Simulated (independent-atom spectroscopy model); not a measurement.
**X-ray fluorescence of ZnInGaO₄**

Material: ZnInGaO₄, density 6.116 g/cm³ (from a DFT-relaxed cell). Simulated primary fluorescence of a thick homogeneous sample (Sherman equation, xraylib cascade cross sections); no secondary enhancement or detector response. Only a fixed set of main lines is modelled (Kα, Kβ; from Sc Lℓ, Lη, Lα, Lβ1-4,6,15, Lγ1-3; from Gd Mα and Mβ, which are rough), and Siegbahn partners within 80 eV are merged at their weighted mean. Lines under 1 keV or 0.3 % are left out.

Conditions: 22.163 keV photons, incidence 45°, take-off 45° from the surface.

```csv
energy (keV),assignment,relative intensity,depth (μm)
3.286,"In Lα1,2",1.0,2.3
3.487,In Lβ1,0.48,2.6
3.559,"In Lβ3,4",0.31,2.8
8.631,"Zn Kα1,2",72.0,10
9.243,"Ga Kα1,2",100.0,12
9.572,"Zn Kβ1,3",12.4,13
10.263,"Ga Kβ1,3",11.6,9.9
```

The depth is the 1/e sampling depth of each line in this geometry.

No peak is listed for O: its lines are not excited, lie outside the range or fall under the cut.
